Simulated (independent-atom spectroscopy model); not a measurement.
# X-ray reflectivity of ZrN / Si

Simulated: specular X-ray reflectivity by Parratt recursion with Névot-Croce roughness and Henke factors; no beam divergence or background; θ is the grazing angle of incidence, not 2θ. Photon energy 10000 eV; layers from the top.

```
layer  density (g/cm³)  thickness (nm)  roughness of its top (nm)
  ZrN             6.58            8.83                       0.29
   Si             2.33       substrate                       0.96
```

```csv
θ (°),log₁₀ R
0.1,-0.01
0.15,-0.02
0.2,-0.09
0.25,-0.23
0.3,-0.46
0.35,-0.82
0.4,-1.35
0.45,-2.08
0.5,-2.60
0.55,-2.38
0.6,-2.28
0.65,-2.35
0.7,-2.54
0.75,-2.83
0.8,-3.17
0.85,-3.40
0.9,-3.40
0.95,-3.36
1,-3.37
1.05,-3.46
1.1,-3.60
1.15,-3.77
1.2,-3.93
1.25,-4.02
1.3,-4.06
1.35,-4.10
1.4,-4.16
1.45,-4.24
1.5,-4.33
1.55,-4.43
1.6,-4.51
1.65,-4.58
1.7,-4.65
1.75,-4.71
1.8,-4.77
1.85,-4.84
1.9,-4.92
1.95,-4.99
2,-5.06
2.05,-5.12
```

The reflectivity stays below one half from 0.3° on. Away from its ends the grid shows 2 minima deeper than 0.02 in log₁₀ R, and log₁₀ R is -5.1 at 2.05°.
